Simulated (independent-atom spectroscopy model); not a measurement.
Model calculation of the specular X-ray reflectivity by Parratt recursion with Névot-Croce roughness and Henke factors; no beam divergence or background; θ is the grazing angle of incidence, not 2θ. Photon energy 8047.8 eV (λ = 1.5406 Å).

Q: A film of Zr lies on SrTiO₃ (density 5.12 g/cm³, roughness 0.31 nm). What thickness, density and surface roughness give this curve?

```csv
θ (°),log₁₀ R
0.1,-0.02
0.15,-0.03
0.2,-0.04
0.25,-0.06
0.3,-0.12
0.35,-0.57
0.4,-1.21
0.45,-1.57
0.5,-1.73
0.55,-1.97
0.6,-2.30
0.65,-2.51
0.7,-2.58
0.75,-2.70
0.8,-2.92
0.85,-3.19
0.9,-3.32
0.95,-3.33
1,-3.43
1.05,-3.65
1.1,-3.92
1.15,-4.03
1.2,-4.01
1.25,-4.07
1.3,-4.28
1.35,-4.60
1.4,-4.73
1.45,-4.66
1.5,-4.68
1.55,-4.88
1.6,-5.25
1.65,-5.49
1.7,-5.33
1.75,-5.27
1.8,-5.44
1.85,-5.87
1.9,-6.35
1.95,-6.06
2,-5.87
2.05,-5.98
```

A: The curve was made with thickness 16.6 nm, density 5.87 g/cm³ and roughness 0.73 nm. In a fit the fringe spacing fixes the thickness, the fringe contrast, and the critical angle where the film's is the higher one, the density, and the decay at high angle the roughness. Three successive clear minima on this grid, from 1.4° to 1.9°, give λ/(2Δsin θ) ≈ 18 nm without a refraction correction.
